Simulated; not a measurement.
Task: Hill shear modulus from PBE minus that from PBEsol (% of the latter), each on its own relaxed cell (plane waves, PAW; no spin–orbit coupling, no Hubbard U), over 35 phases of the class «crystals with elements from indium on»: what sign and size do you expect?

Result: Mean -7 %, median -6 %, mean absolute 8 %; eight in ten lie between -12 and -2 %, and 6 % are above zero.

Some cases that may be named, with their rank among the 35 from the lowest: CeO2, fluorite -12 % (rank 4); CsPbBr3, cubic perovskite -9 % (rank 9); CsPbCl3, cubic perovskite -7 % (rank 15); HfO2, fluorite -6 % (rank 20).

The phases are those computed here (of each formula those with measured values and the lowest at some level), not a balanced benchmark, and neither functional is the truth. Pairs that end in unlike spin orders or unlike minima (c/a over 6 % apart, 30 % for weakly bound crystals), magnets with 4f shells, solids of gases and phases set aside for tests are left out, and so are metals.

CeO2 has a formally empty 4f shell and is non-magnetic. Not the usual ambient phase: CsPbBr3, cubic perovskite; HfO2, fluorite; CsPbCl3, cubic perovskite. Began spin-polarised and lost the moments: CeO2, fluorite with PBE. Unstable at this level: HfO2, fluorite with PBE. All cells were relaxed under the symmetry of their starts (and spin orders); stability against distortions was not tested throughout. Named crystals with no word on spin ran without spin polarisation. No Hubbard U is applied. Scalar-relativistic: spin–orbit coupling is off unless named, which matters more the heavier the elements.

Potentials: the later of the program's two PAW sets.

The program is a plane-wave DFT code.
